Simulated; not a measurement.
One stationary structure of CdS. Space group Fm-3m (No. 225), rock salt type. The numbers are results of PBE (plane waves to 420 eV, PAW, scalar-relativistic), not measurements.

```xyz
2
Lattice="0.0000 2.7479 2.7479 2.7479 0.0000 2.7479 2.7479 2.7479 0.0000" Properties=species:S:1:pos:R:3 pbc="T T T"
S      0.0000     0.0000     0.0000
Cd     2.7479     2.7479     2.7479
```

- Volume per atom: 20.75 Å³
- Shortest distances: Cd–S 2.75 Å
- k-mesh: 15×15×15

No spin polarisation in the result.

The run could not lose the symmetry of its start.

The relaxed structure has the type that CdS is known to take under pressure; here it was relaxed at zero pressure, from a generated start.
